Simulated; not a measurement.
Relaxed Mg2Si (antifluorite type, space group Fm-3m):

```
CELL_PARAMETERS angstrom
      0.00000     3.18221     3.18221
      3.18221     0.00000     3.18221
      3.18221     3.18221     0.00000
ATOMIC_POSITIONS crystal
  Si 0.00000 0.00000 0.00000
  Mg 0.25000 0.25000 0.25000
  Mg 0.75000 0.75000 0.75000
```

In this cell atom 1 (Si, nearest neighbour Mg at 2.756 Å; its periodic images, 4.5 Å or more away, move with it) is moved by s towards the nearest neighbour, unit vector (-0.577, -0.577, -0.577); all other atoms and the cell stay fixed.

Computed with PBE (plane waves to 420 eV, PAW, scalar-relativistic). k mesh 7×7×7 (Γ-centred), Fermi-Dirac smearing 0.05 eV. Energies are smeared free energies. Mg2Si was relaxed with its symmetry unable to fall. The PAW data are the program's earlier set. The zero of ΔE is the undisplaced structure.

```csv
s (Å),ΔE (meV/cell)
-0.280,204.4
-0.224,127.5
-0.168,withheld
-0.112,30.8
-0.056,7.6
0.000,0.0
0.056,7.6
0.112,30.8
0.168,withheld
0.224,127.5
0.280,204.4
```

Q: Fit an even polynomial form (powers 2, 4) to the given rows and predict ΔE at s = -0.168.

A: Least squares on the 9 given rows: ΔE = (2424)·s² + (2333)·s⁴, in meV/cell with s in Å; root-mean-square residual 0.02 meV/cell. At -0.168 the fit gives 70.3 meV/cell; the calculation gives 70.3 meV/cell, the same to the digits shown. The quadratic term alone would give 68.4 meV/cell.

(A displaced cell: forces are minus the slopes of the energy, force constants its curvatures, and phonons follow from these.)
